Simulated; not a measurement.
**AcSi3 in the AuCu3-type structure**

The computed numbers are results of LDA, scalar-relativistic (no spin polarisation) in a plane-wave PAW code at 600 eV, 8×8×8 k-mesh, Gaussian smearing of 0.05 eV. The datasets are the program's generated set soft_2.

Space group Pm-3m (No. 221). a = 4.365 Å, b = 4.365 Å, c = 4.365 Å, α = 90.00°, β = 90.00°, γ = 90.00°
```
atom  site  symmetry       x       y       z
  Ac    1a      m-3m  0.0000  0.0000  0.0000
  Si    3c    4/mm.m  0.0000  0.5000  0.5000
```

The structure was built from a prototype; whether the compound forms in it isn't claimed.

The cell above was scaled in volume, its shape and atoms being fixed by the lattice's symmetry. Energies are counted from the cell above.

The cell is relaxed to zero pressure at this level.

```json
{"V (Å³/atom)": "19.958", "ΔE (meV/atom)": "8.29", "P from the stress (GPa)": "3.42"}
{"V (Å³/atom)": "20.374", "ΔE (meV/atom)": "1.88", "P from the stress (GPa)": "1.58"}
{"V (Å³/atom)": "20.790", "ΔE (meV/atom)": "0.00", "P from the stress (GPa)": "-0.06"}
{"V (Å³/atom)": "21.206", "ΔE (meV/atom)": "2.11", "P from the stress (GPa)": "-1.52"}
{"V (Å³/atom)": "21.621", "ΔE (meV/atom)": "7.77", "P from the stress (GPa)": "-2.84"}
```

Question: Do the energies and the pressures agree? Compare −ΔE/ΔV between neighbouring points (1 meV/Å³ = 0.1602 GPa) with the mean of their pressures.

Answer: 
```json
{"interval (Å³/atom)": "19.96 to 20.37", "−ΔE/ΔV (GPa)": "2.5", "mean P (GPa)": "2.5"}
{"interval (Å³/atom)": "20.37 to 20.79", "−ΔE/ΔV (GPa)": "0.7", "mean P (GPa)": "0.8"}
{"interval (Å³/atom)": "20.79 to 21.21", "−ΔE/ΔV (GPa)": "-0.8", "mean P (GPa)": "-0.8"}
{"interval (Å³/atom)": "21.21 to 21.62", "−ΔE/ΔV (GPa)": "-2.2", "mean P (GPa)": "-2.2"}
```
They differ by 0.04 GPa at most.

Question: What do the two routes give for V0, B0 and B0′?

Answer: A third-order Birch–Murnaghan fit of the energies: V0 = 20.77 Å³/atom, B0 = 77 GPa, B0′ = 5.0. A polynomial of P in ln V, with B = −dP/d ln V at P = 0: V0 = 20.77 Å³/atom, B0 = 78 GPa, B0′ = 4.6. B0′ isn't converged to its last digit.

B0·V0 = 77.4 GPa × 20.77 Å³ = 10.03 eV/atom sets the scale: near the minimum ΔE ≈ ½ B0 V0 x², with x = V/V0 − 1, and a pressure of 0.8 GPa squeezes the volume by about 1 %. At the ends of the curve: x = −3.9 % predicts 7.7 meV/atom and the run gives 8.3; x = +4.1 % predicts 8.4 meV/atom and the run gives 7.8. Compression costs more and expansion less than the parabola says, since the crystal stiffens as it shrinks; B0′ measures that.

Spin–orbit coupling, which matters for such heavy elements, is left out. The cell is a metal with an odd number of electrons, and spin polarisation wasn't tried.

Run times: 5 of the runs behind this (LDA single point; inputs of 4 atoms) took 4.3 to 12 s of wall time each (median 4.5 s), on 4 threads (processor not recorded). The program was a development build.
